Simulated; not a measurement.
Consider the following.

TiB₂:
```
TiB2
1.0
   -1.58206     1.58206     2.98113
    1.58206    -1.58206     2.98113
    1.58206     1.58206    -2.98113
Ti B
1 2
Direct
  0.00000   0.00000   0.00000
  0.36794   0.36794   0.00000
  0.63206   0.63206   0.00000
```

This is the PBEsol-relaxed structure.

### Question
All from PBEsol in a plane-wave PAW code, unless another level is named. Estimate the bulk modulus (Birch–Murnaghan fit).

### Answer
170 GPa.

### Question
What about the highest zone-centre frequency?

### Answer
1063 cm⁻¹.

Space group I4/mmm (MoSi2 or CaC2 type). A made-up cell: these elements were put on the sites of a structure type; neither database checked (COD, Materials Project) lists it. It is not the phase usual at ambient conditions (space group No. 191). Symmetry was held in the PBEsol relaxation; of distortions, only those at the zone centre were tested. The run is not spin-polarised. As this level gives no gap, phonon frequencies hold no LO–TO term and depend on the k-mesh and smearing (Fermi–Dirac, 0.1 eV here).

Potentials: the earlier of the program's two PAW sets. The files were generated under PBE; for other functionals the program regenerates the frozen cores, and for LDA and PBEsol the local potential too.
